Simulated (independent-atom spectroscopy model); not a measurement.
X-ray reflectivity of SiC / MgO

Model calculation of the specular X-ray reflectivity by Parratt recursion with Névot-Croce roughness and Henke factors; no beam divergence or background; θ is the grazing angle of incidence, not 2θ. Photon energy 8047.8 eV; layers from the top.

| layer | density (g/cm³) | thickness (nm) | roughness of its top (nm) |
| --- | --- | --- | --- |
| SiC | 2.89 | 54.3 | 0.76 |
| MgO | 3.58 | substrate | 0.52 |

```csv
θ (°),log₁₀ R
0.07,0.00
0.09,-0.01
0.11,-0.01
0.13,-0.01
0.15,-0.01
0.17,-0.01
0.19,-0.02
0.21,-0.02
0.23,-0.04
0.25,-0.15
0.27,-0.24
0.29,-0.74
0.31,-1.24
0.33,-1.49
0.35,-1.33
0.37,-1.91
0.39,-1.87
0.41,-1.74
0.43,-2.16
0.45,-2.34
0.47,-2.08
0.49,-2.28
0.51,-2.73
0.53,-2.49
0.55,-2.43
0.57,-2.78
0.59,-2.99
0.61,-2.71
0.63,-2.78
0.65,-3.20
0.67,-3.18
0.69,-2.95
0.71,-3.11
0.73,-3.54
0.75,-3.37
0.77,-3.20
0.79,-3.42
0.81,-3.83
0.83,-3.56
0.85,-3.44
0.87,-3.70
0.89,-4.07
0.91,-3.76
0.93,-3.67
0.95,-3.97
0.97,-4.31
0.99,-3.96
1.01,-3.89
1.03,-4.23
1.05,-4.53
1.07,-4.16
1.09,-4.11
1.11,-4.47
1.13,-4.75
1.15,-4.36
1.17,-4.32
1.19,-4.70
1.21,-4.98
1.23,-4.55
1.25,-4.52
```

The reflectivity stays below one half from 0.29° on. Away from its ends the grid shows 13 minima deeper than 0.02 in log₁₀ R, and log₁₀ R is -4.5 at 1.25°.
